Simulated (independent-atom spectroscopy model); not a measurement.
X-ray reflectivity of In / GaAs

Simulated: specular X-ray reflectivity by Parratt recursion with Névot-Croce roughness and Henke factors; no beam divergence or background; θ is the grazing angle of incidence, not 2θ. Photon energy 8047.8 eV; layers from the top.

| layer | density (g/cm³) | thickness (nm) | roughness of its top (nm) |
| --- | --- | --- | --- |
| In | 6.69 | 10.5 | 0.4 |
| GaAs | 5.32 | substrate | 0.99 |

```
θ (°)  log₁₀ R
  0.1    -0.03
 0.15    -0.04
  0.2    -0.06
 0.25    -0.09
  0.3    -0.17
 0.35    -0.48
  0.4    -0.81
 0.45    -1.21
  0.5    -1.65
 0.55    -2.00
  0.6    -2.13
 0.65    -2.18
  0.7    -2.25
 0.75    -2.39
  0.8    -2.58
 0.85    -2.80
  0.9    -2.99
 0.95    -3.10
    1    -3.14
 1.05    -3.19
  1.1    -3.25
 1.15    -3.36
  1.2    -3.49
 1.25    -3.62
  1.3    -3.74
 1.35    -3.82
  1.4    -3.88
 1.45    -3.93
  1.5    -4.00
 1.55    -4.08
  1.6    -4.17
 1.65    -4.27
  1.7    -4.36
 1.75    -4.43
  1.8    -4.50
 1.85    -4.56
  1.9    -4.63
 1.95    -4.70
    2    -4.78
 2.05    -4.86
```

The reflectivity stays below one half from 0.35° on. Away from its ends the grid shows no minima deeper than 0.02 in log₁₀ R, and log₁₀ R is -4.9 at 2.05°.
